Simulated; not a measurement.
All numbers below come from DFT PBE, scalar-relativistic, plane waves, PAW, and for the lanthanide a 4f-in-core norm-conserving potential. All cells share a 630 eV cutoff and Γ-centred k meshes spaced about 0.3 Å⁻¹ or finer (0.25 for metals, 2π included). No spin polarisation.

A search for Dy₃C relaxed 30 candidates briefly (structure types from databases with the species swapped and random cells on Wyckoff sites, of up to 8 atoms) and refined the best few, then tested the leader with random kicks and phonons.

The zero of energy is the elements' standard structures at the same level; no fitted shifts are applied.

Question: What did the search find?

Answer: Space group I4/mmm (No. 139), tetragonal, a = 3.617 Å, c = 14.705 Å. Around Dy on a site of symmetry 4mm lie 1 C at 2.40 Å and 12 Dy at 3.51–3.62 Å; Dy on a site of symmetry 4/mmm has 4 C at 2.56 Å and 12 Dy at 3.51–3.62 Å; C has 2 Dy at 2.40 Å and 4 Dy at 2.56 Å. It came from a random cell (I4/mmm). The next of the refined candidates lies 25 meV/atom higher. Its energy over the elements is −0.12 eV/atom, and it has no gap on the mesh. Its phonons show no imaginary mode at Γ, the only point computed. With its atoms moved at random it came back.

```
CELL_PARAMETERS angstrom
-1.80859 1.80859 7.35241
1.80859 -1.80859 7.35241
1.80859 1.80859 -7.35241
ATOMIC_POSITIONS crystal
Dy 0.16299 0.16299 0.00000
Dy 0.83701 0.83701 0.00000
Dy 0.50000 0.50000 0.00000
C 0.00000 0.00000 0.00000
```

It is the lowest that this search found, not a proven ground state; larger cells weren't tried, and a mixture of other phases may lie lower. An odd number of valence electrons (the lanthanide is held trivalent, its 4f shell in the core) allows no gap without spin; another valence of the lanthanide, a larger cell or a magnetic state could open one. The reference form of C is held partly by dispersion forces, which this level lacks. The runs of the search kept here took about 250 CPU minutes on Arm Neoverse V1, a shared host. Some types were kept out of the candidates beforehand, so the set may lack a known form.

The lanthanide is trivalent by construction, without f bands, f moments or other valences. The reference runs of the other elements, and any phases without the lanthanide, used 420 eV, which shifts energies against them by under 10 meV/atom. The lanthanide's reference is the lowest of its hcp, dhcp and fcc cells.
